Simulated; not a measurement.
A starting guess for CsHgCl3:

```yaml
crystal:
  lattice:
    - [5.44000, 0.00000, 0.00000]
    - [0.00000, 5.44000, 0.00000]
    - [0.00000, 0.00000, 5.44000]
  atoms:
    - { symbol: Cs, position: [0.00000, 0.00000, 0.00000] }
    - { symbol: Hg, position: [0.50000, 0.50000, 0.50000] }
    - { symbol: Cl, position: [0.00000, 0.50000, 0.50000] }
    - { symbol: Cl, position: [0.50000, 0.00000, 0.50000] }
    - { symbol: Cl, position: [0.50000, 0.50000, 0.00000] }
```

Question: What pressure does r²SCAN (plane waves, PAW) find here?

Answer: -1.9 GPa.

Question: Cell and atoms are relaxed under the start's symmetry. What changes?

Answer: The volume shrinks by 6.2 % and the energy changes by -12 meV/atom; space group Pm-3m. Structure at the end of this first relaxation, on a coarse k-mesh:
```yaml
crystal:
  lattice:
    - [5.32522, 0.00000, 0.00000]
    - [0.00000, 5.32522, 0.00000]
    - [0.00000, 0.00000, 5.32522]
  atoms:
    - { symbol: Cs, position: [0.00000, 0.00000, 0.00000] }
    - { symbol: Hg, position: [0.50000, 0.50000, 0.50000] }
    - { symbol: Cl, position: [0.00000, 0.50000, 0.50000] }
    - { symbol: Cl, position: [0.50000, 0.00000, 0.50000] }
    - { symbol: Cl, position: [0.50000, 0.50000, 0.00000] }
```

The workflow started from an entry of the Crystallography Open Database (COD), which files this formula under 2 space groups. Its standing as an ambient phase is unchecked. The r²SCAN relaxation kept the symmetry of its start; its stability against distortions is not shown here. Spin–orbit coupling is left out wherever it is not named.

Potentials: the later of the program's two PAW sets.
